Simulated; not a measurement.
## MgB₂: from a starting cell to a relaxed one

The start is a randomly generated symmetric cell of MgB2 (space group No. 139). Cell shape, volume and atoms are optimised at zero target pressure with PBE (plane waves to 420 eV, PAW, scalar-relativistic). First-step values are on the input's coarse k-mesh.

Input (later rounds restart from its end on a renewed k-mesh):
Input:
```yaml
crystal:
  lattice:
    - [-2.5284207, 2.5284207, 4.2087724]
    - [2.5284207, -2.5284207, 4.2087724]
    - [2.5284207, 2.5284207, -4.2087724]
  atoms:
    - { symbol: B, position: [0.5, 0.5, 0.5] }
    - { symbol: B, position: [0, 0, 0.5] }
    - { symbol: B, position: [0.5, 0, 0] }
    - { symbol: B, position: [0, 0.5, 0] }
    - { symbol: B, position: [0.08511502, 0.08511502, 0] }
    - { symbol: B, position: [0.91488498, 0.91488498, 0] }
    - { symbol: Mg, position: [0.5, 0, 0.5] }
    - { symbol: Mg, position: [0, 0.5, 0.5] }
    - { symbol: Mg, position: [0.5, 0.5, 0] }
basis: { ecutwfc: 420, ecutrho_ratio: 4, xc_grid: 2, fft_grid_basis: typed }
kpoints: { mp_grid: { grid: [7, 7, 7] } }
hamiltonian:
  xc: pbe
  dispersion: none
  pseudopotentials: { kind: paw }
scf: { occupations: { method: fermi_dirac, width: 0.05 } }
relax: { f_tol: 0.01, max_steps: 100, cell: { stress_tol: 0.02 } }
output: { forces: true, stress: true }
```

* **Initial pressure**: -14 GPa (negative: the cell is under tension)
* **Largest initial force**: about 8.6 eV/Å, on B5, B6 (atoms numbered as listed)
* **Outcome**: The space group stays I4/mmm (No. 139) (the run could not lower it), with 9 atoms in the primitive cell
* **Volume change**: -22.2 %, from 11.96 to 9.30 Å³/atom
* **Shortest distances (start → end)**: The closest pairs of elements (up to four, under 3.6 Å), start → end: B–B 1.43 → 1.82 Å; Mg–Mg 2.53 → 2.38 Å; B–Mg 2.63 → 2.50 Å
* **Band gap at the end**: zero (metallic)
* **Optimiser moves**: 11

The end point of the relaxation:

Space group I4/mmm (No. 139); a = b = 4.764 Å, c = 7.378 Å, α = β = γ = 90.00°

| atom | site | symmetry | x | y | z |
|---|---|---|---|---|---|
| B | 8f | ..2/m | 0.2500 | 0.2500 | 0.2500 |
| B | 4e | 4mm | 0.0000 | 0.0000 | 0.1234 |
| Mg | 4c | mmm. | 0.0000 | 0.5000 | 0.0000 |
| Mg | 2b | 4/mmm | 0.0000 | 0.0000 | 0.5000 |
(The calculation used a cell of 9 atoms; values per cell refer to that cell.)

Final values are on a 14×14×14 k-mesh of the relaxed cell. No spin polarisation in the result.

The run could not lose the symmetry of its start, so the end can be a saddle point.

The relaxed structure here is a generated cell of MgB2: the first start was made by a random draw of sites in a space group, and the end was not matched to a known phase here, so it may be hypothetical. Known forms of MgB2 include space group No. 191.
